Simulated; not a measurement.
Each is relaxed and computed with DFT-r²SCAN with PAW potentials. Which is the only metal?
A. SiGe, Pmma (Si on 2e, Ge on 2f)
B. BaGaGeH, P3m1 (Ba on 1b, Ga on 1a, Ge on 1c, H on 1a)
C. ZnGeAs2, chalcopyrite
D. Ta3Ge, I-4 (Ta on 8g, Ta on 8g, Ta on 8g, Ge on 8g)

D, Ta3Ge, I-4 (Ta on 8g, Ta on 8g, Ta on 8g, Ge on 8g). Ta3Ge: metal; SiGe: gap 0.58 eV (indirect); ZnGeAs2: gap 0.60 eV (direct); BaGaGeH: gap 0.56 eV. Typed or built starts, not in the databases checked: SiGe, Pmma (Si on 2e, Ge on 2f). Standing as an ambient phase not checked: Ta3Ge, I-4 (Ta on 8g, Ta on 8g, Ta on 8g, Ge on 8g); ZnGeAs2, chalcopyrite; BaGaGeH, P3m1 (Ba on 1b, Ga on 1a, Ge on 1c, H on 1a). All cells were relaxed under the symmetry of their starts (and spin orders); stability against distortions was not tested throughout. Rows with no word on spin ran without spin polarisation. Scalar-relativistic: spin–orbit coupling is off unless named, which matters more the heavier the elements.

Potentials: the later of the program's two PAW sets.
